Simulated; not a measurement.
YbNi2: relaxation

The input file (plane waves):

```yaml
crystal:
  lattice:
    - [0.0, 3.541725, 3.541725]
    - [3.541725, 0.0, 3.541725]
    - [3.541725, 3.541725, 0.0]
  atoms:
    - { symbol: Ni, position: [0.625, 0.625, 0.625] }
    - { symbol: Ni, position: [0.125, 0.625, 0.625] }
    - { symbol: Ni, position: [0.625, 0.625, 0.125] }
    - { symbol: Ni, position: [0.625, 0.125, 0.625] }
    - { symbol: Yb, position: [0.0, 0.0, 0.0] }
    - { symbol: Yb, position: [0.25, 0.25, 0.25] }
  symmetry: { tolerance: 0.0003 }
kpoints:
  mp_grid: { grid: [5, 5, 5], shift: [0, 0, 0] }
magnetization:
  spin_polarized: false
scf:
  occupations: { method: gaussian, width: 0.1 }
hamiltonian:
  pseudopotentials: { kind: paw }
  xc: r2scan
basis:
  ecutwfc: 500
output:
  forces: true
  stress: true
  eigenvalues: true
  write_density: true
  write_potential: true
  elf: true
  volumetric_format: npy
relax:
  max_steps: 40
  cell: {}
```

Run with:

```bash
dft run input.yaml --threads 1 --pin off --max-ram 2560MiB --backend cpu --events-out ev --progress --plain --runs-dir out
```

Origin of the cell: a known structure type with other elements, at an estimated volume, so it need not be a known compound.

Output (shortened):

```
Pseudopotentials: kind: paw
Pseudopotential: Ni, paw, valence charge 18, recommended cutoff 500 eV (meta_gga), Ni.paw
Pseudopotential: Yb, paw, valence charge 24, recommended cutoff 500 eV (meta_gga), Yb.paw
Functional definition: r2SCAN
  exchange = r2scan_x(k0 = k0, k1 = k1, a1 = a1)
  correlation = r2scan_c
Crystal: 6 atoms, lattice volume = 88.853 Å³
Basis set: ecut = 500 eV, 2229 PW (Γ), exchange–correlation on 160×160×160 points (64 copies of the dense FFT grid, shifted against one another)
Bands: 72, of which v1, the nominal top of the filled ones, is band 60 counted from 1 (59 counted from 0)
Symmetry: 48 space group operations
Space group: Fd-3m (ITA 227), of the structure as read, at distance tolerance 1.3e-3 Å
[… 7 lines left out …]
Initial density: superposition of atomic densities (neutral atoms: chi_scale 0, normalization atom), corrected by the library's trained network
Functional: x = r2scan, c = r2scan; τ floored in thin density (d = 2e-4 eV/Å³)
SCF iter   1: F=—  HF=-50994.609462 eV  Δρ=4.59e-2  dr2=1.52e0  dr2_τ=1.64e-1
SCF iter   2: F=—  HF=-51001.340568 eV  Δρ=4.89e-1  dr2=2.07e2  dr2_τ=1.86e-1  defer=39  recentre
SCF iter   3: F=—  HF=-50994.836936 eV  Δρ=3.88e-2  dr2=1.11e0  dr2_τ=2.11e-2  defer=27
SCF iter   4: F=—  HF=-50994.749015 eV  Δρ=2.30e-2  dr2=3.83e-1  dr2_τ=2.37e-3  defer=35
SCF iter   5: F=—  HF=-50994.789647 eV  Δρ=6.62e-2  dr2=4.06e0  dr2_τ=6.76e-3  defer=35  recentre
SCF iter   6: F=—  HF=-50994.780810 eV  Δρ=6.18e-2  dr2=3.53e0  dr2_τ=6.85e-3  defer=39
SCF iter   7: F=—  HF=-50994.751219 eV  Δρ=3.46e-2  dr2=9.32e-1  dr2_τ=2.08e-3  defer=39
SCF iter   8: F=—  HF=-50994.714292 eV  Δρ=9.16e-3  dr2=5.65e-2  dr2_τ=2.63e-4  defer=39
SCF iter   9: F=—  HF=-50994.764736 eV  Δρ=4.58e-2  dr2=1.93e0  dr2_τ=1.57e-3  defer=39  recentre
SCF iter  10: F=—  HF=-50994.715294 eV  Δρ=9.46e-3  dr2=8.36e-2  dr2_τ=9.46e-5  defer=39
[… 2 lines left out …]
SCF iter  13: F=—  HF=-50994.713054 eV  Δρ=1.35e-3  dr2=1.04e-3  dr2_τ=1.25e-5  defer=39
SCF iter  14: F=—  HF=-50994.713081 eV  Δρ=8.19e-4  dr2=4.93e-4  dr2_τ=3.99e-6  defer=39
SCF iter  15: F=—  HF=-50994.713062 eV  Δρ=3.09e-4  dr2=7.90e-5  dr2_τ=3.75e-7  defer=39
SCF iter  16: F=—  HF=-50994.713078 eV  Δρ=3.83e-5  dr2=6.21e-7  dr2_τ=6.63e-8  defer=39
SCF iter  17: F=—  HF=-50994.713078 eV  Δρ=1.03e-4  dr2=1.10e-5  dr2_τ=1.50e-8  defer=39
SCF iter  18: F=—  HF=-50994.713078 eV  Δρ=5.41e-5  dr2=2.57e-6  dr2_τ=4.05e-8  defer=39
SCF iter  19: F=—  HF=-50994.713078 eV  Δρ=7.64e-5  dr2=4.02e-6  dr2_τ=3.38e-8  defer=39
SCF iter  20: F=—  HF=-50994.713078 eV  Δρ=3.67e-5  dr2=9.56e-7  dr2_τ=5.84e-9  defer=39
SCF iter  21: F=—  HF=-50994.713078 eV  Δρ=1.56e-5  dr2=1.97e-7  dr2_τ=5.51e-10  defer=39
SCF iter  22: F=-50994.713078 eV  HF=-50994.713078 eV  Δρ=5.11e-7  dr2=2.02e-10  dr2_τ=3.04e-11
relax step   1: F+E_penalty+E_count = -50994.713078 eV  Δ(F+E_penalty+E_count) = +0.000e0 eV  max|allowed force component| = 6.264e-19 eV/Å  Δτ_max = 0.0000 Å  P = -1.910 GPa  Ω = 88.853 Å³ […]
relax step   2: F+E_penalty+E_count = -50994.722665 eV  Δ(F+E_penalty+E_count) = -9.587e-3 eV  max|allowed force component| = 5.927e-18 eV/Å  Δτ_max = 0.0000 Å  P = -0.103 GPa  Ω = 87.499 Å³ […]
relax step   3: F+E_penalty+E_count = -50994.722743 eV  Δ(F+E_penalty+E_count) = -7.820e-5 eV  max|allowed force component| = 8.674e-18 eV/Å  Δτ_max = 0.0000 Å  P = +0.003 GPa  Ω = 87.423 Å³ […]
relax step   4: F+E_penalty+E_count = -50994.721818 eV  Δ(F+E_penalty+E_count) = +9.250e-4 eV  max|allowed force component| = 9.252e-18 eV/Å  Δτ_max = 0.0000 Å  P = -0.009 GPa  Ω = 87.423 Å³  stress off target by 8.96e-3 GPa […]
SCF 4 converged in 12 iterations: F = -50994.721818 eV  dr2 = 6.06e-12
basis re-selected at this cell: Δ(F+E_penalty+E_count) = +9.250e-4 eV, ΔP = -0.012 GPa vs the last step (what re-selecting the basis moved, of the pressure what is left beyond the Pulay corre […]
SCF converged after 12 iterations
Free energy (F): -50994.721818 eV
Harris-Foulkes:  -50994.721818 eV  (|F-HF|=7.28e-12)
Internal energy: -50994.672627 eV  (E = F + TS)
E sigma→0 (E₀):  -50994.697223 eV
Entropy (-TS):   -0.049192 eV (-8.199 meV/atom)
Fermi energy:    17.791947 eV
--- Per-component energies (eV) ---
  E_band       = -894.327960
  E_kinetic    = 1868.495029
  E_local      = -24334.449741  (includes V_loc(G=0)·N_el)
  E_nonlocal   = 3620.859644
  E_hartree    = 10406.813222
  E_xc         = -646.568394
  E_vxc        = -941.227063  (∫ρ·V_xc dr)
  E_paw        = -21291.489890  (= ΣΔE_a)
  E_vpaw       = -1985.978280  (= ΣTr[D̂ρ^β])
  E_aug_tail   = 0.000915  (compensation charges beyond the density's cutoff)
  E_vtau       = 64.345166  (kinetic-family band-sum trace: ∫τ·v_τ [+ j·A + Jᵃ·Aᵃ] dr)
  E_ewald      = -20618.831550
  E_core_change = 0.498138  (= ΣΔE_core)
  E_smearing   = -0.049192  (= −TS)
  Σ components = -50994.721818   (vs F -50994.721818, Δ=0.00e0)
--- Forces (eV/Å), atoms counted from 1 ---
  atom   1  Ni     0.000000     0.000000    -0.000000
  atom   2  Ni     0.000000    -0.000000     0.000000
  atom   3  Ni     0.000000     0.000000    -0.000000
  atom   4  Ni     0.000000     0.000000    -0.000000
  atom   5  Yb     0.000000    -0.000000     0.000000
  atom   6  Yb    -0.000000     0.000000     0.000000
  max |Σ_I F_I| component: 1.01e-18 eV/Å
--- Stress (GPa, compression-positive) ---
       -0.008962       0.000000       0.000000
        0.000000      -0.008962       0.000000
        0.000000       0.000000      -0.008962
  P = ⅓ Tr σ = -0.0090 GPa (-0.090 kbar)
--- Relaxed structure (3 steps of the walk, 3 accepted, 1 SCFs on fresh bases) ---
  F+E_penalty+E_count = -50994.721818 eV   max|allowed force component| = 9.252e-18 eV/Å   (the final SCF, on the basis selected at the relaxed cell)
  cell:  # Å, volume = 87.4235 Å³
    - [0.0, 3.522622, 3.522622]
    - [3.522622, 0.0, 3.522622]
    - [3.522622, 3.522622, 0.0]
  atoms:
    - { symbol: Ni, position: [0.625, 0.625, 0.625] }
    - { symbol: Ni, position: [0.125000, 0.625, 0.625] }
    - { symbol: Ni, position: [0.625, 0.625, 0.125000] }
    - { symbol: Ni, position: [0.625, 0.125000, 0.625] }
    - { symbol: Yb, position: [0.0, 0.0, 0.0] }
    - { symbol: Yb, position: [0.250000, 0.250000, 0.250000] }
```

Caveats: f shells without a U or exact exchange are poorly placed; no spin polarisation, so a magnetic state may lie lower; no spin-orbit coupling, though heavy elements are present; the k mesh is coarse if the cell is a metal; the relaxation held the start's symmetry, so the end may be a saddle point.

The run took 31 s on 1 thread of Intel(R) Xeon(R) 6975P-C (Granite Rapids), with other jobs on the host, peak memory 0.78 GiB, from the program's own first density.
